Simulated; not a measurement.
The relaxed structure here is a generated cell of TaAs: the first start was made by placing the elements on the sites of a structure type, and the end was not matched to a known phase here, so it may be hypothetical. Known forms of TaAs include space group No. 109.

The end point of a relaxation of TaAs. The numbers are results of r2SCAN (plane waves to 500 eV, PAW, scalar-relativistic), not measurements.

```
CELL_PARAMETERS angstrom
      6.04856     0.00000     0.00000
      0.00000     4.56927     0.00000
      0.00000     0.00000     4.85877
ATOMIC_POSITIONS crystal
  Ta 0.68846 0.75000 0.66336
  Ta 0.81154 0.25000 0.16336
  Ta 0.31154 0.25000 0.33664
  Ta 0.18846 0.75000 0.83664
  As 0.53739 0.75000 0.17220
  As 0.96261 0.25000 0.67220
  As 0.46261 0.25000 0.82780
  As 0.03739 0.75000 0.32780
```

**Question.** Determine the symmetry and give the standard cell with its independent sites.

**Answer.** Space group Pnma (No. 62); a = 6.0486 Å, b = 4.5693 Å, c = 4.8588 Å, α = β = γ = 90.00°

```tsv
atom	site	symmetry	x	y	z
Ta	4c	.m.	0.3115	0.2500	0.3366
As	4c	.m.	0.0374	0.7500	0.3278
```

**Question.** Give the shortest distances between elements (the closest pairs, up to four, under 3.6 Å).

**Answer.** As–Ta 2.56 Å; As–As 2.87 Å; Ta–Ta 3.14 Å.

The volume per atom is 16.79 Å³. The band gap is zero (metallic) and the density of states at the Fermi level is about 0.40 states/eV/atom (0.05 eV Fermi–Dirac broadening, 8×10×10 k-mesh).

No spin polarisation in the result.

The run could not lose the symmetry of its start; a randomly shaken copy of 8 atoms returns to this structure.
